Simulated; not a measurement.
Ir3S8:
```yaml
crystal:
  lattice:
    - [3.99331, 2.30554, 3.32289]
    - [-3.99331, 2.30554, 3.32289]
    - [0.00000, -4.61107, 3.32289]
  atoms:
    - { symbol: Ir, position: [0.50000, 0.00000, 0.50000] }
    - { symbol: Ir, position: [0.50000, 0.50000, 0.00000] }
    - { symbol: Ir, position: [0.00000, 0.50000, 0.50000] }
    - { symbol: S, position: [0.88891, 0.39579, 0.11120] }
    - { symbol: S, position: [0.11109, 0.60421, 0.88880] }
    - { symbol: S, position: [0.11120, 0.88891, 0.39579] }
    - { symbol: S, position: [0.88880, 0.11109, 0.60421] }
    - { symbol: S, position: [0.39579, 0.11120, 0.88891] }
    - { symbol: S, position: [0.60421, 0.88880, 0.11109] }
    - { symbol: S, position: [0.62834, 0.62834, 0.62834] }
    - { symbol: S, position: [0.37166, 0.37166, 0.37166] }
```

Relaxed with r²SCAN. Special points in fractions of this cell's reciprocal vectors: Γ (0.000, 0.000, 0.000); T (0.500, 0.500, 0.500); H2 (0.512, 0.488, 0.500); H0 (0.500, -0.488, 0.488); L (0.500, 0.000, 0.000); S0 (0.494, -0.494, 0.000); S2 (0.506, 0.000, 0.494); F (0.500, 0.000, 0.500).

### Question
List the band energies nearest the Fermi level at these points for the unnamed program at the r²SCAN level (PAW).

### Answer
In eV from the Fermi level; about four levels below and three above (degenerate sets whole), none deeper than 8.9 eV; points with the same levels are listed once.

```tsv
k	below	above
Γ	-2.34 -1.30 -1.30 -0.94	0.53 1.12 1.94 1.94
T	-2.47 -2.47 -2.04 -0.04	0.34 1.19 1.19
H2	-2.47 -2.47 -2.03 -0.04	0.34 1.19 1.20
L	-2.15 -1.82 -0.96 -0.20	0.63 1.30 1.31
S0	-2.31 -1.79 -1.54 -1.47	0.17 0.71 0.79
```

Space group R-3. The first step of the workflow began from a Materials Project structure, measured or hypothetical; the Crystallography Open Database copy checked does not list it. Its standing as an ambient phase is unchecked. Symmetry was held in the r²SCAN relaxation; whether a distortion lowers the energy is not shown. The run is not spin-polarised. With an odd number of electrons in the cell and no spin polarisation, the count alone makes it a metal. Scalar-relativistic: spin–orbit coupling is off unless named, which matters more the heavier the elements.

Potentials: the later of the program's two PAW sets.
